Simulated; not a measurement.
# Polymorphs and borrowed structures of MgB2C2

MgB2C2 was placed in 5 structures, taken from a database of computed structures, borrowed from other compounds or built from prototypes, and relaxed with PBEsol and then r2SCAN+rVV10 in a plane-wave code, symmetry kept. Energies are static, from a final single point; gaps are the least over its mesh and special points. Computed values for non-magnetic cells; some structures come from databases, others from prototypes and may be hypothetical.

```csv
start,ends in,volume (Å³/atom),"energy, r2SCAN+rVV10 (meV/atom)","gap, r2SCAN+rVV10 (eV)",shaken (PBEsol)
BaCu2S2 type (No. 139),I4/mmm,7.82,577,1.25,falls 148 meV
CaGa2As2 type (No. 166),R-3m,8.90,164,0.87,returns (10 atoms)
database cell Pnnm (10 atoms),Pnnm,9.13,0,unsettled,not tested
BaCu2O2 type (No. 141),I4_1/amd,10.22,425,0.56,not tested
BaAg2O2 type (No. 141),I4_1/amd,10.23,425,0.56,not tested
```
Energies count from the lowest cell; the last column tells what a randomly displaced small cell does when relaxed without symmetry, which tests only the distortions that fit it.

Of the symmetric cells the lowest is the one started from database cell Pnnm (10 atoms), which ends in Pnnm (No. 58), 164 meV an atom below the next (CaGa2As2 type (No. 166)). Other structures, not tried here, could lie lower.

The start from BaAg2O2 type (No. 141) relaxes into the same structure as BaCu2O2 type (No. 141). The falls are PBEsol's, in meV an atom on the shaken cell's own mesh; a cell that falls isn't a minimum, and its place in the table may change once it distorts.

The cells in order of energy (the first three):
- database cell Pnnm (10 atoms): Pnnm, 9.13 Å³ an atom. Around Mg lie 6 C at 2.32–2.40 Å and 6 B at 2.42–2.44 Å; around B lie 3 C at 1.57–1.59 Å and 3 Mg at 2.42–2.44 Å; around C lie 3 B at 1.57–1.59 Å and 3 Mg at 2.32–2.40 Å.
- CaGa2As2 type (No. 166): R-3m, 8.90 Å³ an atom. Mg is surrounded by 6 C at 2.32 Å and 6 B at 2.43 Å; B is surrounded by 3 C at 1.60 Å and 3 Mg at 2.43 Å; C is surrounded by 3 B at 1.60 Å and 3 Mg at 2.32 Å.
- BaCu2O2 type (No. 141): I4_1/amd, 10.22 Å³ an atom. Mg is surrounded by 6 C at 2.37–2.51 Å; B is surrounded by 2 C at 1.44 Å; C is surrounded by 2 B at 1.44 Å and 3 Mg at 2.37–2.51 Å.

The lowest symmetric cell:
```xyz
10
Lattice="4.6113 0.0000 0.0000 0.0000 7.1620 0.0000 0.0000 0.0000 2.7653" Properties=species:S:1:pos:R:3 pbc="T T T"
Mg    2.3056    3.5810    1.3826
Mg    0.0000    0.0000    0.0000
B     4.0820    5.2221    1.3826
B     0.5293    1.9399    1.3826
B     2.8349    1.6411    0.0000
B     1.7764    5.5209    0.0000
C     3.6139    1.5747    1.3826
C     0.9973    5.5874    1.3826
C     3.3030    5.1557    0.0000
C     1.3083    2.0064    0.0000
```

Wall times with 5 to 10 atoms in the input: r2SCAN+rVV10 single point (5 runs), 5.5 to 13 s each; PBEsol relaxation (7 runs), 7.1 to 71 s each; r2SCAN+rVV10 relaxation (5 runs), 19 to 46 s each. They ran on 2 to 4 threads of various AMD EPYC and Arm Neoverse processors. Launch command of the longest: `dft run input.yaml --threads 2 --pin off --max-ram 2211MiB --backend cpu --events-out ev --progress --plain --runs-dir out`. The times give a sense of scale, and aren't a controlled comparison. The hosts were shared with other jobs. The program was a development build.
